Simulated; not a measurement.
CdTe (P6_422), relaxed with r²SCAN (plane waves, PAW): a = 4.5612 Å, b = 4.5612 Å, c = 10.4686 Å, α = 90.00°, β = 90.00°, γ = 120.00°.

| Quantity | Value |
|---|---|
| gap (eV) | 0.60 |

Question: The same phase is relaxed and computed with HSE06 in the same code. What are the cell and these values now?

Answer: a = b = 4.570 Å, c = 10.420 Å, α = β = 90.00°, γ = 120.00°.

* **gap (eV)**: 0.87

Not the usual ambient phase: CdTe, P6_422 (Cd on 3c, Te on 3d). All cells were relaxed under the symmetry of their starts (and spin orders); stability against distortions was not tested throughout. Spin–orbit coupling is left out wherever it is not named.

Potentials: the later of the program's two PAW sets.

The program is a plane-wave DFT code.
